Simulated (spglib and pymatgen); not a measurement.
**WSe2 in P-6m2**

Space group P-6m2 (No. 187); a = b = 3.318 Å, c = 16.658 Å, α = β = 90.00°, γ = 120.00°

| atom | site | symmetry | x | y | z |
|---|---|---|---|---|---|
| W | 1a | -6m2 | 0.0000 | 0.0000 | 0.0000 |
| Se | 2h | 3m. | 0.3333 | 0.6667 | 0.0998 |

Problem. What layers does a cut along (101) meet, and what is the surface unit cell?

Solution. Surface mesh 3.318 Å × 16.985 Å, angle 95.6°, area 56.09 Å². The stacking repeats (up to a lateral shift) every 2.832 Å. Layers (atoms within 0.1 Å grouped), per mesh:

```
layer  height (Å)  atoms  gap to next (Å)
-----  ----------  -----  ---------------
1            0.00      W             0.66
2            0.66     Se             0.57
3            1.23     Se             1.61
```

Structure: Materials Project mp-1023936, relaxed with DFT. Analysis: spglib and pymatgen, 0.01 Å.
